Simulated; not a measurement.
Ge3N4:
```cif
data_Ge6N8
_chemical_formula_sum 'Ge6 N8'
_space_group_name_H-M_alt 'P63/m'
_space_group_IT_number 176
_space_group_name_Hall '-P 6c'
_cell_length_a 8.04336
_cell_length_b 8.04336
_cell_length_c 3.08024
_cell_angle_alpha 90.000
_cell_angle_beta 90.000
_cell_angle_gamma 120.000
loop_
_atom_site_label
_atom_site_type_symbol
_atom_site_symmetry_multiplicity
_atom_site_Wyckoff_symbol
_atom_site_fract_x
_atom_site_fract_y
_atom_site_fract_z
_atom_site_occupancy
Ge1 Ge 6 h 0.23500 0.40629 0.25000 1
N1 N 2 c 0.33333 0.66667 0.25000 1
N2 N 6 h 0.33060 0.02775 0.25000 1
```

Relaxed with r²SCAN.

**Question.** Tabulate the valence density and the electron localisation function along the shortest Ge–N contact (1.83 Å), DFT-r²SCAN with PAW potentials.

**Answer.** 

```
distance from Ge (Å)  density (e/Å³)   ELF
--------------------  --------------  ----
0.18                           38.73  0.00
0.27                           24.09  0.01
0.37                           12.91  0.02
0.46                            6.33  0.06
0.55                            3.08  0.14
0.64                            1.71  0.25
0.73                            1.18  0.37
0.82                            0.99  0.49
0.92                            1.00  0.62
1.01                            1.14  0.75
1.10                            1.36  0.83
1.19                            1.70  0.84
1.28                            2.15  0.81
1.37                            2.67  0.72
1.47                            3.13  0.55
1.56                            3.40  0.32
1.65                            3.49  0.13
```

The density is the valence pseudo-density with augmentation charge, so density and ELF within about 1 Å of a nucleus are not all-electron values.

Space group P6_3/m. The cell was relaxed with r²SCAN under the symmetry of its start; phonons on a q-mesh show no instability.

Potentials: the later of the program's two PAW sets.
